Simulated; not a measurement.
Values for one crystal, relaxed and computed with plane-wave PAW r²SCAN; other levels are named.

```yaml
volume_per_atom: 16.15 Å³
electronic_character: metallic (no gap)
Density of states at the Fermi level: 0.56 states/eV per atom (mean over ±0.08 eV)
Formation energy from the elements (no fitted shifts): -1.12 eV/atom
```

### Question
Pick the material that matches.
A. BeS, CsCl type
B. NiSb, P6_3/mmc (Ni on 4f, Sb on 2a, Sb on 2d)
C. CeP2Ru2, I4/mmm (Ce on 2a, P on 4e, Ru on 4d)
D. BiB, rock salt

### Answer
C, CeP2Ru2, I4/mmm (Ce on 2a, P on 4e, Ru on 4d)

The workflow started from a Materials Project entry (that database holds measured and hypothetical structures alike); the Crystallography Open Database copy checked does not list it. Its standing as an ambient phase is unchecked. The cell was relaxed with r²SCAN under the symmetry of its start; whether a distortion lowers the energy is not shown. Magnetic state: ferromagnetic, the only order run, not a proven ground state. The 4f shell is in the valence, and the state reached may lie above the lowest one. Other orbital occupations within this spin state were not tried. No Hubbard U is applied. The references are the lowest solids computed at this level, not always the standard phases. Scalar-relativistic: spin–orbit coupling is off unless named, which matters more the heavier the elements.

Potentials: the later of the program's two PAW sets.
